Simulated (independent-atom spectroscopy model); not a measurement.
Calculated thin-foil intensities (RBEB ionisation, xraylib yields and rates) for an ideal detector. Only a fixed set of main lines is modelled (Kα, Kβ; from Sc Lℓ, Lη, Lα, Lβ1-4,6,15, Lγ1-3; from Gd Mα and Mβ, which are rough), and Siegbahn partners within 80 eV are merged at their weighted mean. Lines under 0.5 % are left out. Conditions: 200 keV beam, spectrum up to 20 keV.

Problem. Which composition gives this spectrum?

```csv
energy (keV),relative intensity
1.293,4.3
1.339,1.6
1.481,100.0
1.523,0.50
1.526,43.0
1.598,5.8
2.905,1.2
3.286,32.8
3.313,32.0
3.487,12.9
3.559,3.3
3.590,3.7
3.714,3.6
3.922,1.4
4.160,0.64
11.908,70.2
13.290,10.7
13.469,0.81
```

In this model the signal per atom, relative to the largest, is 1.00 for the peak at 1.481, 0.985 for the peak at 3.286, 0.960 for the peak at 3.313.

A. K₂In₂Br
B. K₃InBr₆
C. KInBr₄
D. KInBr₃

Solution. D. Assignments: 1.293 Br Lℓ, 1.339 Br Lη, 1.481 Br Lα1,2, 1.523 Br Lβ6, 1.526 Br Lβ1, 1.598 Br Lβ3,4, 2.905 In Lℓ, 3.286 In Lα1,2, 3.313 K Kα1,2, 3.487 In Lβ1, 3.559 In Lβ3,4, 3.590 K Kβ1,3, 3.714 In Lβ2,15, 3.922 In Lγ1, 4.160 In Lγ2,3, 11.908 Br Kα1,2, 13.290 Br Kβ1,3, 13.469 Br Kβ2. Intensity over signal per atom gives Br 100.0/1.00 ≈ 100, In 32.8/0.985 ≈ 33, K 32.0/0.960 ≈ 33, in the ratio 3 : 1 : 1.
